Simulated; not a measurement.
Input:

Input:
```yaml
crystal:
  lattice:
    - [3.0294817755, 0.0, 0.0]
    - [-1.5147408877, 2.6236081779, 0.0]
    - [0.0, 0.0, 2.6615717641]
  atoms:
    - { symbol: Ir, position: [0.0, 0.0, 0.0] }
    - { symbol: C, position: [0.3333333333, 0.6666666667, 0.5] }
kpoints:
  mp_grid: { grid: [15, 15, 15] }
hamiltonian:
  xc: r2scan
  pseudopotentials: { paw: { folder: ./paw }, kind: paw }
scf:
  occupations: { method: gaussian, width: 0.05 }
relax:
  f_tol: 0.002
  max_steps: 60
  cell: { stress_tol: 0.03 }
output: { eigenvalues: true }
```

Output (shortened):

```
Pseudopotential: Ir, paw, valence charge 17
Pseudopotential: C, paw, valence charge 4
Functional definition: r2SCAN
Crystal: 2 atoms, lattice volume = 21.155 Å³
Basis set: ecut = 500 eV, 549 PW (Γ), exchange–correlation on 96×96×80 points (64 copies of the dense FFT grid, shifted against one another)
Bands: 15, of which v1, the nominal top of the filled ones, is band 11 counted from 1 (10 counted from 0)
Symmetry: 12 space group operations
Space group: P-6m2 (ITA 187), of the structure as read, at distance tolerance 2.8e-5 Å
k-points: 216 of 3375 (time reversal used)
iter 1 solved again at ethr=2.46e-3 eV; its pass at ethr=3.10e-3 eV (dr2=5.17e-1 eV) is discarded
SCF iter   1: F=—  HF=-12199.144413 eV  |F-HF|=—  |Δ(HF+E_count)|=         —  Δρ=5.39e-2  dr2=5.17e-1  dr2_τ=1.29e-1  ethr=2.46e-3  ⟨swp⟩=1.0  Hψ=21349  notcnv=0
preconditioner: auto → none
SCF iter   2: F=—  HF=-12199.201150 eV  |F-HF|=—  |Δ(HF+E_count)|=   5.67e-2  Δρ=2.87e-2  dr2=9.94e-2  dr2_τ=1.29e-2  ethr=2.46e-3  ⟨swp⟩=2.2  Hψ=4562  notcnv=0
SCF iter   3: F=—  HF=-12199.227494 eV  |F-HF|=—  |Δ(HF+E_count)|=   2.63e-2  Δρ=1.67e-2  dr2=7.70e-2  dr2_τ=9.16e-3  ethr=4.73e-4  ⟨swp⟩=2.6  Hψ=6455  notcnv=0  defer=74
SCF iter   4: F=—  HF=-12199.215120 eV  |F-HF|=—  |Δ(HF+E_count)|=   1.24e-2  Δρ=2.61e-3  dr2=1.01e-3  dr2_τ=1.23e-4  ethr=3.67e-4  ⟨swp⟩=2.3  Hψ=5369  notcnv=0  defer=88
SCF iter   5: F=—  HF=-12199.215387 eV  |F-HF|=—  |Δ(HF+E_count)|=   2.68e-4  Δρ=5.63e-4  dr2=4.23e-5  dr2_τ=7.61e-6  ethr=4.83e-6  ⟨swp⟩=2.2  Hψ=4428  notcnv=0  defer=88
SCF iter   6: F=—  HF=-12199.215398 eV  |F-HF|=—  |Δ(HF+E_count)|=   1.07e-5  Δρ=1.09e-4  dr2=1.10e-6  dr2_τ=1.51e-7  ethr=2.02e-7  ⟨swp⟩=2.6  Hψ=5185  notcnv=0  defer=88
SCF iter   7: F=—  HF=-12199.215399 eV  |F-HF|=—  |Δ(HF+E_count)|=   1.01e-6  Δρ=2.27e-5  dr2=1.01e-7  dr2_τ=1.48e-8  ethr=4.76e-10  ⟨swp⟩=7.8  Hψ=16472  notcnv=0
SCF iter   8: F=-12199.215399 eV  HF=-12199.215399 eV  |F-HF|=1.03e-9  |Δ(HF+E_count)|=   3.08e-9  Δρ=3.55e-6  dr2=8.74e-10  dr2_τ=9.64e-11  ethr=4.76e-10  ⟨swp⟩=4.0  Hψ=10025  notcnv=0
SCF 1 converged in 8 iterations: F = -12199.215399 eV  dr2 = 8.74e-10
relax step   1: F+E_penalty+E_count = -12199.21539909 eV  Δ(F+E_penalty+E_count) = +0.000e0 eV  max|allowed force component| = 2.498e-16 eV/Å  Δτ_max = 0.0000 Å  P = -0.101 GPa  Ω = 21.155 Å³  (8 SCF iters, dr2 threshold 1.00e-7 eV, accepted)
Crystal: 2 atoms, lattice volume = 21.163 Å³
Basis set: ecut = 500 eV, 573 PW (Γ), exchange–correlation on 96×96×80 points (64 copies of the dense FFT grid, shifted against one another)
iter 1 solved again at ethr=3.45e-7 eV; its pass at ethr=3.10e-3 eV (dr2=7.25e-5 eV) is discarded
SCF iter   1: F=—  HF=-12199.215117 eV  |F-HF|=—  |Δ(HF+E_count)|=         —  Δρ=6.40e-4  dr2=8.18e-5  dr2_τ=3.34e-4  ethr=3.45e-7  ⟨swp⟩=3.1  Hψ=19934  notcnv=0
preconditioner: auto → none
SCF iter   2: F=—  HF=-12199.215376 eV  |F-HF|=—  |Δ(HF+E_count)|=   2.60e-4  Δρ=5.33e-4  dr2=7.11e-5  dr2_τ=1.30e-5  ethr=3.45e-7  ⟨swp⟩=2.0  Hψ=5163  notcnv=0
SCF iter   3: F=—  HF=-12199.215362 eV  |F-HF|=—  |Δ(HF+E_count)|=   1.39e-5  Δρ=2.17e-4  dr2=3.17e-6  dr2_τ=2.68e-7  ethr=3.39e-7  ⟨swp⟩=2.2  Hψ=4256  notcnv=0
SCF iter   4: F=—  HF=-12199.215363 eV  |F-HF|=—  |Δ(HF+E_count)|=   9.24e-7  Δρ=8.22e-5  dr2=3.76e-7  dr2_τ=6.05e-8  ethr=1.51e-8  ⟨swp⟩=2.3  Hψ=4939  notcnv=0
SCF iter   5: F=-12199.215363 eV  HF=-12199.215363 eV  |F-HF|=9.60e-9  |Δ(HF+E_count)|=   3.51e-7  Δρ=1.81e-5  dr2=3.96e-8  dr2_τ=2.11e-9  ethr=9.52e-10  ⟨swp⟩=5.8  Hψ=14332  notcnv=0
SCF 2 converged in 5 iterations: F = -12199.215363 eV  dr2 = 3.96e-8
relax step   2: F+E_penalty+E_count = -12199.21536344 eV  Δ(F+E_penalty+E_count) = +3.565e-5 eV  max|allowed force component| = 6.939e-17 eV/Å  Δτ_max = 0.0000 Å  P = -0.008 GPa  Ω = 21.163 Å³  energy of the carried Pulay correction = -2.273e-6 eV  (5 SCF …
Crystal: 2 atoms, lattice volume = 21.155 Å³
iter 1 solved again at ethr=1.32e-7 eV; its pass at ethr=3.10e-3 eV (dr2=2.77e-5 eV) is discarded
SCF iter   1: F=—  HF=-12199.215415 eV  |F-HF|=—  |Δ(HF+E_count)|=         —  Δρ=3.66e-4  dr2=2.83e-5  dr2_τ=9.90e-5  ethr=1.32e-7  ⟨swp⟩=2.9  Hψ=19581  notcnv=0
preconditioner: auto → none
SCF iter   2: F=—  HF=-12199.215496 eV  |F-HF|=—  |Δ(HF+E_count)|=   8.04e-5  Δρ=3.13e-4  dr2=2.54e-5  dr2_τ=4.68e-6  ethr=1.32e-7  ⟨swp⟩=2.0  Hψ=5058  notcnv=0
SCF iter   3: F=—  HF=-12199.215491 eV  |F-HF|=—  |Δ(HF+E_count)|=   4.54e-6  Δρ=1.18e-4  dr2=9.51e-7  dr2_τ=7.04e-8  ethr=1.21e-7  ⟨swp⟩=2.2  Hψ=4240  notcnv=0
SCF iter   4: F=—  HF=-12199.215490 eV  |F-HF|=—  |Δ(HF+E_count)|=   8.00e-7  Δρ=4.09e-5  dr2=1.02e-7  dr2_τ=2.04e-8  ethr=4.53e-9  ⟨swp⟩=2.5  Hψ=5249  notcnv=0
SCF iter   5: F=—  HF=-12199.215490 eV  |F-HF|=—  |Δ(HF+E_count)|=   7.99e-8  Δρ=1.09e-5  dr2=1.63e-8  dr2_τ=7.95e-10  ethr=4.84e-10  ⟨swp⟩=2.5  Hψ=5105  notcnv=0
SCF iter   6: F=—  HF=-12199.215490 eV  |F-HF|=—  |Δ(HF+E_count)|=  7.57e-10  Δρ=1.38e-6  dr2=3.36e-10  dr2_τ=4.29e-11  ethr=7.76e-11  ⟨swp⟩=2.5  Hψ=5146  notcnv=0
SCF iter   7: F=—  HF=-12199.215490 eV  |F-HF|=—  |Δ(HF+E_count)|=  3.64e-11  Δρ=3.58e-7  dr2=2.09e-11  dr2_τ=9.37e-13  ethr=1.60e-12  ⟨swp⟩=2.1  Hψ=4786  notcnv=0
SCF iter   8: F=-12199.215490 eV  HF=-12199.215490 eV  |F-HF|=7.28e-12  |Δ(HF+E_count)|=  1.82e-12  Δρ=1.09e-7  dr2=2.61e-12  dr2_τ=1.36e-13  ethr=1.00e-12  ⟨swp⟩=5.6  Hψ=12740  notcnv=0
SCF 3 converged in 8 iterations: F = -12199.215490 eV  dr2 = 2.61e-12
relax step   3: F+E_penalty+E_count = -12199.21549048 eV  Δ(F+E_penalty+E_count) = -9.139e-5 eV  max|allowed force component| = 3.678e-16 eV/Å  Δτ_max = 0.0000 Å  P = -0.001 GPa  Ω = 21.155 Å³  energy of the carried Pulay correction = +1.090e-7 eV  (8 SCF iters, accepted)
Crystal: 2 atoms, lattice volume = 21.155 Å³
iter 1 solved again at ethr=1.75e-8 eV; its pass at ethr=3.10e-3 eV (dr2=3.68e-6 eV) is discarded
SCF iter   1: F=—  HF=-12199.215446 eV  |F-HF|=—  |Δ(HF+E_count)|=         —  Δρ=1.99e-4  dr2=1.45e-7  dr2_τ=2.43e-9  ethr=1.75e-8  ⟨swp⟩=4.0  Hψ=27003  notcnv=0
preconditioner: auto → none
SCF iter   2: F=—  HF=-12199.215479 eV  |F-HF|=—  |Δ(HF+E_count)|=   3.26e-5  Δρ=9.94e-5  dr2=3.82e-8  dr2_τ=6.14e-7  ethr=6.92e-10  ⟨swp⟩=2.2  Hψ=4388  notcnv=0
SCF iter   3: F=—  HF=-12199.215491 eV  |F-HF|=—  |Δ(HF+E_count)|=   1.21e-5  Δρ=1.39e-5  dr2=5.40e-8  dr2_τ=6.58e-9  ethr=1.82e-10  ⟨swp⟩=2.0  Hψ=4661  notcnv=0
SCF iter   4: F=—  HF=-12199.215491 eV  |F-HF|=—  |Δ(HF+E_count)|=   4.98e-9  Δρ=9.35e-7  dr2=5.74e-11  dr2_τ=1.29e-11  ethr=1.82e-10  ⟨swp⟩=2.4  Hψ=4269  notcnv=0
SCF iter   5: F=—  HF=-12199.215491 eV  |F-HF|=—  |Δ(HF+E_count)|=  2.93e-10  Δρ=2.61e-7  dr2=9.21e-12  dr2_τ=2.15e-12  ethr=1.00e-12  ⟨swp⟩=6.2  Hψ=14552  notcnv=0
SCF iter   6: F=-12199.215491 eV  HF=-12199.215491 eV  |F-HF|=9.09e-12  |Δ(HF+E_count)|=  1.46e-11  Δρ=4.04e-8  dr2=1.42e-13  dr2_τ=3.52e-14  ethr=1.00e-12  ⟨swp⟩=5.1  Hψ=12408  notcnv=0
SCF 4 converged in 6 iterations: F = -12199.215491 eV  dr2 = 1.42e-13
relax step   4: F+E_penalty+E_count = -12199.21549084 eV  Δ(F+E_penalty+E_count) = -3.559e-7 eV  max|allowed force component| = 3.678e-16 eV/Å  Δτ_max = 0.0000 Å  P = -0.001 GPa  Ω = 21.155 Å³  stress off target by 2.23e-3 GPa  SCF on the basis re-selected at …
basis re-selected at this cell: Δ(F+E_penalty+E_count) = -3.559e-7 eV, ΔP =  0.000 GPa vs the last step
the relaxation is at rest under the 12 symmetry operations that the run kept from its start: a minimum is not shown …
SCF converged after 6 iterations
Free energy (F): -12199.215491 eV
Harris-Foulkes:  -12199.215491 eV  (|F-HF|=9.09e-12)
Internal energy: -12199.213242 eV  (E = F + TS)
E sigma→0 (E₀):  -12199.214366 eV
Entropy (-TS):   -0.002249 eV (-1.124 meV/atom)
Fermi energy:    21.369158 eV
--- Per-component energies (eV) ---
  E_band       = -136.016550
  E_kinetic    = 625.042896
  E_local      = -1387.655919  (includes V_loc(G=0)·N_el)
  E_nonlocal   = 215.591419
  E_hartree    = 517.716584
  E_xc         = -262.198057
  E_vxc        = -343.314825  (∫ρ·V_xc dr)
  E_paw        = -9393.667307  (= ΣΔE_a)
  E_vpaw       = -301.773482  (= ΣTr[D̂ρ^β])
  E_aug_tail   = 0.000287  (compensation charges beyond the density's cutoff)
  E_vtau       = 20.659902  (kinetic-family band-sum trace: ∫τ·v_τ [+ j·A + Jᵃ·Aᵃ] dr)
  E_ewald      = -2513.701329
  E_core_change = -0.341815  (= ΣΔE_core)
  E_smearing   = -0.002249  (= −TS)
  E_closure    = 0.000000  (closes the sum)
  Σ components = -12199.215491   (vs F -12199.215491, Δ=0.00e0)
  [band-id]    e_kinetic+e_local+e_nonlocal+2·e_hartree+e_vxc+e_vpaw+e_augmentation_tail+e_vtau = -136.016555   (vs E_band -136.016550, Δ=-5.14e-6)
--- Forces (eV/Å), atoms counted from 1 ---
  atom   1  Ir     0.00000000     0.00000000     0.00000000
  atom   2  C      0.00000000     0.00000000     0.00000000
  max |Σ_I F_I| component: 5.23e-16 eV/Å
--- Stress (GPa, compression-positive) ---
       -0.000369       0.000000       0.000000
        0.000000      -0.000369       0.000000
        0.000000       0.000000      -0.002232
  P = ⅓ Tr σ = -0.0010 GPa (-0.010 kbar)
--- Band table (eV; the first three rows and the last of 216) ---
  k-point 0: bands = ["-74.1824", "-30.4138", "-30.2320", "-30.2320", "4.4957", "14.0704", "14.8124", "14.8124", "19.8526", "19.8526", "20.9596", "24.3712", "24.3712", "25.6785", "35.3552"]
  k-point 1: bands = ["-74.1809", "-30.4401", "-30.2295", "-30.2295", "4.6072", "14.1366", "14.8633", "14.8633", "19.5905", "19.5905", "20.7093", "24.4983", "24.4983", "25.8250", "35.4548"]
  k-point 2: bands = ["-74.1767", "-30.5139", "-30.2224", "-30.2224", "4.9343", "14.2658", "15.0082", "15.0082", "18.9695", "18.9695", "20.1685", "24.6924", "24.6924", "26.1839", "35.8228"]
  k-point 215: bands = ["-74.1367", "-30.9518", "-30.3257", "-30.3114", "8.1278", "11.9039", "13.5187", "17.4617", "17.8491", "20.7534", "22.5440", "23.8425", "26.8973", "27.9755", "28.5259"]
--- Relaxed structure (3 steps of the walk, 2 accepted, 1 SCFs on fresh bases) ---
  F+E_penalty+E_count = -12199.21549084 eV   max|allowed force component| = 3.678e-16 eV/Å   (the final SCF, on the basis selected at the relaxed cell)
  cell:  # Å, volume = 21.1549 Å³
    - [3.031448916866203, -2.8886315351366584e-11, 0.0]
    - [-1.5157244584080853, 2.625311772295396, 0.0]
    - [0.0, 0.0, 2.658154005443241]
  atoms:
    - { symbol: Ir, position: [0.0, -3.7007434155248937e-17, 0.0] }
    - { symbol: C, position: [0.33333333333333326, 0.6666666666666666, 0.49999999999999994] }
```

Cost: about 90 core-seconds (a rough figure) on shared cores.

The start of the workflow was typed in or built on a structure type; neither database checked (COD, Materials Project) lists it. The r²SCAN relaxation kept the symmetry of its start; its stability against distortions is not shown here. The run is not spin-polarised. Its formation energy is positive at this level, so this hypothetical IrC is unstable against decomposition into the elements and at best metastable. Scalar-relativistic: spin–orbit coupling is off unless named, which matters more the heavier the elements.

Potentials: the earlier of the program's two PAW sets. The files were generated under PBE; for other functionals the program regenerates the frozen cores, and for LDA and PBEsol the local potential too.

The program is a plane-wave DFT code.
